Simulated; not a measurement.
## YSb: reading a single point

```
Y Sb
1.0
     0.00000    3.02240    3.02240
     3.02240    0.00000    3.02240
     3.02240    3.02240    0.00000
Y Sb
1 1
Direct
  0.00000 0.00000 0.00000
  0.50000 0.50000 0.50000
```

Method: r2SCAN, no spin polarisation; PAW, plane waves to 500 eV, 10×10×10 Γ-centred mesh, fermi-dirac occupations (width 0.1 eV), atoms fixed.

(1) What do density and ELF say about some of the short contacts?

(2) Give the Bader charges.

(3) Is there a gap?

(4) What does the stress say?

Origin: a known structure type with other elements, at an estimated volume, so it need not be a known compound.

Results:

(1) Y–Sb at 3.02 Å: least valence density 0.23 e/Å³ and ELF 0.23 there. Both are smooth PAW fields, read partly inside the augmentation spheres.

(2) Bader charges in e: Y +1.70, Sb -1.70. In the mean Y gives up most and Sb takes most.

(3) It is a metal, with about 0.19 states/eV a cell as the mean within 0.25 eV of the Fermi level, mostly Y d (56 %) and Sb p (41 %).

(4) The pressure is 6.0 GPa (compression positive), so with the atoms held at these fractions the cell would first expand.

The run behind this (2 atoms in its input) needed 30 s on one thread (processor not recorded). The program was a development build.
